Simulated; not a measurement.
## Ge₂TeO: competing structures

These are results of DFT PBE, scalar-relativistic, plane waves, PAW, not measurements. All cells share a 420 eV cutoff and Γ-centred k meshes spaced at most about 0.3 Å⁻¹ (about 0.25 or finer for metals, 2π included). No spin polarisation.

Energies over the elements count from the elements' standard structures at the same level (O₂ as a molecule), with no fitted energy shifts.

All energies are static (0 K, no zero-point motion). The comparison covers the computed candidates alone. No dispersion correction is applied, so the spacing and binding between layers, chains or molecules are poorly described (P6mm, P6/mmm), and this can change margins and order among such cells. Spin–orbit coupling, which can matter for Te, is left out. The zero gap of R-3m, P-4m2, P6_3/mmc, P6mm, P6/mmm may come from the functional, which often closes small gaps. The reference form of Te is held partly by dispersion forces, which this level lacks.

Invented guesses were relaxed alike, and ends that match in structure were merged. ΔE counts from the first row. Coordination counts Ge or Te atoms around O (for each partner element, those within 1.25 times its shortest distance or 1.15 times the sum of covalent radii, where it is the nearest in units of that sum or under 1.3; the shortest distance is added where it exceeds 1.18 times the sum of covalent radii). The ends were matched against large subsets of the Crystallography Open Database and the Materials Project, so a missing match doesn't prove that a structure is unreported.

| # | reached from | type and space group | atoms | Å³/atom | coordination | ΔE (meV/atom) | gap on mesh (eV) | in databases |
| --- | --- | --- | --- | --- | --- | --- | --- | --- |
| 1 | BaGaCu2 type (R-3m) | R-3m (No. 166) | 4 | 28.8 | O 2 | 0 | 0.00 | no match |
| 2 | FeCuS2 type (P-4m2) | P-4m2 (No. 115) | 4 | 21.4 | O 4 from 2.2 Å | 101 | 0.00 | no match |
| 3 | Cr2GaN type (P6_3/mmc) | P6_3/mmc (No. 194) | 8 | 19.6 | O 6 from 2.5 Å | 203 | 0.00 | no match |
| 4 | random cell | P6mm (No. 183) | 4 | 22.4 | O 1 | 503 | 0.00 | no match |
| 5 | LiNdSe2 type (P4/mmm) | P4/mmm (No. 123) | 4 | 21.4 | O 6 from 2.8 Å | 559 | 0.00 | no match |
| 6 | random cell | P6/mmm (No. 191) | 4 | 20.5 | O 2 | 627 | 0.00 | no match |

The lowest: Space group R-3m (No. 166), trigonal, a = 5.138 Å, c = 15.137 Å. Ge is surrounded by 1 O at 1.80 Å and 3 Te at 3.05 Å; around Te lie 6 Ge at 3.05 Å and 6 O at 3.89 Å; O has 2 Ge at 1.80 Å and 6 Te at 3.89 Å. Its energy over the elements is −0.38 eV/atom. It lies below the elements, which doesn't yet make it stable against other compounds or structures. An observed structure of this formula, if there is one, may be missing.

```
Ge Te O
1.0
     2.56907    1.48325    5.04578
    -2.56907    1.48325    5.04578
     0.00000   -2.96650    5.04578
Ge Te O
2 1 1
Direct
  0.88133 0.88133 0.88133
  0.11867 0.11867 0.11867
  0.50000 0.50000 0.50000
  0.00000 0.00000 0.00000
```

The second: Space group P-4m2 (No. 115), tetragonal, a = 4.393 Å, c = 4.436 Å. Around Ge lie 2 O at 2.21 Å, 2 Te at 2.97 Å, 4 Ge at 3.14 Å and 2 Te at 3.28 Å; Te is surrounded by 4 Ge at 2.97 Å and 4 Ge at 3.28 Å; O has 4 Ge at 2.21 Å. Counting Ge or Te atoms around O, the first has O 2 and the second has O 4 from 2.2 Å. Cells relaxed within their symmetry can be saddle points.

Space group P-4m2 (No. 115). a = 4.393 Å, b = 4.393 Å, c = 4.436 Å, α = 90.00°, β = 90.00°, γ = 90.00°
```csv
atom,site,symmetry,x,y,z
Ge,2g,2mm.,0.5000,0.0000,0.0491
Te,1c,-4m2,0.5000,0.5000,0.5000
O,1a,-4m2,0.0000,0.0000,0.0000
```

Some types were kept out of the candidates beforehand, so the set may lack a known form.
